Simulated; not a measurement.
Input:

Input:
```yaml
crystal:
  lattice:
    - [5.1429455885, 0.0, 0.0]
    - [0.0, 3.3156111606, 0.0]
    - [0.0, 0.0, 5.5923708309]
  atoms:
    - { symbol: Si, position: [0.8209582012, 0.75, 0.581555701] }
    - { symbol: Si, position: [0.1790417988, 0.25, 0.418444299] }
    - { symbol: Si, position: [0.6790417988, 0.25, 0.081555701] }
    - { symbol: Si, position: [0.3209582012, 0.75, 0.918444299] }
    - { symbol: Ni, position: [0.5072585282, 0.25, 0.688873677] }
    - { symbol: Ni, position: [0.4927414718, 0.75, 0.311126323] }
    - { symbol: Ni, position: [0.9927414718, 0.75, 0.188873677] }
    - { symbol: Ni, position: [0.0072585282, 0.25, 0.811126323] }
kpoints:
  mp_grid: { grid: [8, 12, 8] }
hamiltonian:
  xc: r2scan
  pseudopotentials: { paw: { folder: ./paw }, kind: paw }
scf:
  occupations: { method: gaussian, width: 0.05 }
relax:
  f_tol: 0.01
  max_steps: 60
  cell: { stress_tol: 0.03 }
output: { eigenvalues: true }
```

Output (shortened):

```
Pseudopotential: Si, paw, valence charge 4
Pseudopotential: Ni, paw, valence charge 18
Functional definition: r2SCAN
Crystal: 8 atoms, lattice volume = 95.361 Å³
Basis set: ecut = 500 eV, 2391 PW (Γ), exchange–correlation on 160×100×180 points (64 copies of the dense FFT grid, shifted against one another)
Bands: 53, of which v1, the nominal top of the filled ones, is band 44 counted from 1 (43 counted from 0)
Symmetry: 8 space group operations
Space group: Pnma (ITA 62), of the structure as read, at distance tolerance 4.6e-5 Å
k-points: 175 of 768
SCF 1 converged in 10 iterations: F = -25941.200515 eV  dr2 = 2.01e-8
relax step   1: F+E_penalty+E_count = -25941.20051473 eV  Δ(F+E_penalty+E_count) = +0.000e0 eV  max|allowed force component| = 9.417e-3 eV/Å  Δτ_max = 0.0000 Å  P = -0.024 GPa  Ω = 95.361 Å³  (10 SCF iters, dr2 threshold 1.00e-7 eV, accepted)
Crystal: 8 atoms, lattice volume = 95.354 Å³
SCF 2 converged in 6 iterations: F = -25941.204420 eV  dr2 = 2.56e-7
relax step   2: F+E_penalty+E_count = -25941.20442037 eV  Δ(F+E_penalty+E_count) = -3.906e-3 eV  max|allowed force component| = 1.676e-2 eV/Å  Δτ_max = 0.0041 Å  P = -0.042 GPa  Ω = 95.354 Å³  energy of the carried Pulay correction = -5.239e-6 eV  (6 SCF …
Crystal: 8 atoms, lattice volume = 95.069 Å³
Basis set: ecut = 500 eV, 2399 PW (Γ), exchange–correlation on 160×100×180 points (64 copies of the dense FFT grid, shifted against one another)
SCF 3 converged in 8 iterations: F = -25941.152322 eV  dr2 = 2.03e-7
relax step   3: F+E_penalty+E_count = -25941.15232200 eV  Δ(F+E_penalty+E_count) = +5.210e-2 eV  max|allowed force component| = 4.761e-2 eV/Å  Δτ_max = 0.0440 Å  P = +0.178 GPa  Ω = 95.069 Å³  energy of the carried Pulay correction = +1.189e-4 eV  (8 SCF …
Crystal: 8 atoms, lattice volume = 95.336 Å³
Basis set: ecut = 500 eV, 2395 PW (Γ), exchange–correlation on 160×100×180 points (64 copies of the dense FFT grid, shifted against one another)
SCF 4 converged in 13 iterations: F = -25941.208322 eV  dr2 = 1.11e-12
relax step   4: F+E_penalty+E_count = -25941.20832208 eV  Δ(F+E_penalty+E_count) = -3.902e-3 eV  max|allowed force component| = 4.368e-3 eV/Å  Δτ_max = 0.0103 Å  P = -0.048 GPa  Ω = 95.336 Å³  energy of the carried Pulay correction = -2.381e-6 eV  (13 SCF iters, accepted)
Crystal: 8 atoms, lattice volume = 95.320 Å³
SCF 5 converged in 6 iterations: F = -25941.208374 eV  dr2 = 1.15e-8
relax step   5: F+E_penalty+E_count = -25941.20837400 eV  Δ(F+E_penalty+E_count) = -5.192e-5 eV  max|allowed force component| = 4.170e-3 eV/Å  Δτ_max = 0.0008 Å  P = +0.007 GPa  Ω = 95.320 Å³  energy of the carried Pulay correction = +3.847e-6 eV  (6 SCF …
Crystal: 8 atoms, lattice volume = 95.318 Å³
SCF 6 converged in 6 iterations: F = -25941.208388 eV  dr2 = 2.11e-9
relax step   6: F+E_penalty+E_count = -25941.20838750 eV  Δ(F+E_penalty+E_count) = -1.350e-5 eV  max|allowed force component| = 1.068e-3 eV/Å  Δτ_max = 0.0004 Å  P = +0.003 GPa  Ω = 95.318 Å³  energy of the carried Pulay correction = +6.697e-6 eV  (6 SCF …
Crystal: 8 atoms, lattice volume = 95.318 Å³
SCF 7 converged in 7 iterations: F = -25941.208424 eV  dr2 = 6.17e-12
relax step   7: F+E_penalty+E_count = -25941.20842400 eV  Δ(F+E_penalty+E_count) = -3.650e-5 eV  max|allowed force component| = 1.077e-3 eV/Å  Δτ_max = 0.0000 Å  P = +0.003 GPa  Ω = 95.318 Å³  stress off target by 5.26e-3 GPa  SCF on the basis re-selected at …
SCF converged after 7 iterations
Free energy (F): -25941.208424 eV
Harris-Foulkes:  -25941.208424 eV  (|F-HF|=3.64e-12)
Internal energy: -25941.206918 eV  (E = F + TS)
E sigma→0 (E₀):  -25941.207671 eV
Entropy (-TS):   -0.001506 eV (-0.188 meV/atom)
Fermi energy:    14.834784 eV
--- Per-component energies (eV) ---
  E_band       = -1393.820875
  E_kinetic    = 1544.532322
  E_local      = -14978.513136  (includes V_loc(G=0)·N_el)
  E_nonlocal   = -378.912105
  E_hartree    = 7875.514266
  E_xc         = -656.426679
  E_vxc        = -863.247547  (∫ρ·V_xc dr)
  E_paw        = -8748.753318  (= ΣΔE_a)
  E_vpaw       = -2522.460112  (= ΣTr[D̂ρ^β])
  E_aug_tail   = 0.002013  (compensation charges beyond the density's cutoff)
  E_vtau       = 53.749563  (kinetic-family band-sum trace: ∫τ·v_τ [+ j·A + Jᵃ·Aᵃ] dr)
  E_ewald      = -10597.144278
  E_core_change = -1.506002  (= ΣΔE_core)
  E_smearing   = -0.001506  (= −TS)
  E_closure    = 0.000000  (closes the sum)
  Σ components = -25941.208424   (vs F -25941.208424, Δ=0.00e0)
--- Forces (eV/Å), atoms counted from 1 ---
  atom   1  Si    -0.00107652     0.00000000     0.00084235
  atom   2  Si     0.00107652     0.00000000    -0.00084235
  atom   3  Si     0.00107652     0.00000000     0.00084235
  atom   4  Si    -0.00107652     0.00000000    -0.00084235
  atom   5  Ni    -0.00012299     0.00000000    -0.00070405
  atom   6  Ni     0.00012299     0.00000000     0.00070405
  atom   7  Ni     0.00012299     0.00000000    -0.00070405
  atom   8  Ni    -0.00012299     0.00000000     0.00070405
  max |Σ_I F_I| component: 1.08e-19 eV/Å
--- Stress (GPa, compression-positive) ---
       -0.000924       0.000000       0.000000
        0.000000       0.005264       0.000000
        0.000000       0.000000       0.004446
  P = ⅓ Tr σ = 0.0029 GPa (0.029 kbar)
--- Band table (eV; the first three rows and the last of 175) ---
  k-point 0: bands = ["-92.8534", "-92.8496", "-92.8480", "-92.8442", "-51.8178", "-51.8128", "-51.7931", "-51.7841", "-51.7566", "-51.7566", "-51.7362", "-51.7297", "-51.7192", "-51.7128", "-51.7016", "-51.6976", "0.9860", "4.5862", "5.9072", "6.6522", …
  k-point 1: bands = ["-92.8533", "-92.8500", "-92.8476", "-92.8443", "-51.8176", "-51.8129", "-51.7927", "-51.7845", "-51.7567", "-51.7566", "-51.7360", "-51.7301", "-51.7188", "-51.7130", "-51.7015", "-51.6977", "1.0620", "4.2044", "6.1749", "6.6870", …
  k-point 2: bands = ["-92.8530", "-92.8507", "-92.8469", "-92.8446", "-51.8170", "-51.8134", "-51.7918", "-51.7855", "-51.7567", "-51.7566", "-51.7355", "-51.7310", "-51.7179", "-51.7135", "-51.7010", "-51.6982", "1.2885", "3.5030", "6.6099", "6.7867", …
  k-point 174: bands = ["-92.8487", "-92.8487", "-92.8487", "-92.8487", "-51.8038", "-51.8038", "-51.8038", "-51.8038", "-51.7302", "-51.7302", "-51.7302", "-51.7302", "-51.7236", "-51.7236", "-51.7236", "-51.7236", "5.6848", "5.6848", "5.6848", "5.6848", …
--- Relaxed structure (6 steps of the walk, 5 accepted, 1 SCFs on fresh bases) ---
  F+E_penalty+E_count = -25941.20842400 eV   max|allowed force component| = 1.077e-3 eV/Å   (the final SCF, on the basis selected at the relaxed cell)
  cell:  # Å, volume = 95.3175 Å³
    - [5.095283336616755, 0.0, 0.0]
    - [0.0, 3.358571036041589, 0.0]
    - [0.0, 0.0, 5.569930553073016]
  atoms:
    - { symbol: Si, position: [0.8212863136711108, 0.75, 0.584104688327992] }
    - { symbol: Si, position: [0.178713686328889, 0.25, 0.415895311672008] }
    - { symbol: Si, position: [0.6787136863288891, 0.25, 0.08410468832799202] }
    - { symbol: Si, position: [0.321286313671111, 0.75, 0.915895311672008] }
    - { symbol: Ni, position: [0.5077687308727077, 0.25, 0.6891362360494174] }
    - { symbol: Ni, position: [0.49223126912729237, 0.75, 0.31086376395058235] }
    - { symbol: Ni, position: [0.9922312691272924, 0.75, 0.18913623604941757] }
    - { symbol: Ni, position: [0.007768730872707801, 0.25, 0.8108637639505826] }
```

Cost: about 20 core-minutes (a rough figure) on shared cores.

The r²SCAN relaxation kept the symmetry of its start. The run is not spin-polarised.

Potentials: the earlier of the program's two PAW sets. The files were generated under PBE; for other functionals the program regenerates the frozen cores, and for LDA and PBEsol the local potential too.

The program is a plane-wave DFT code.
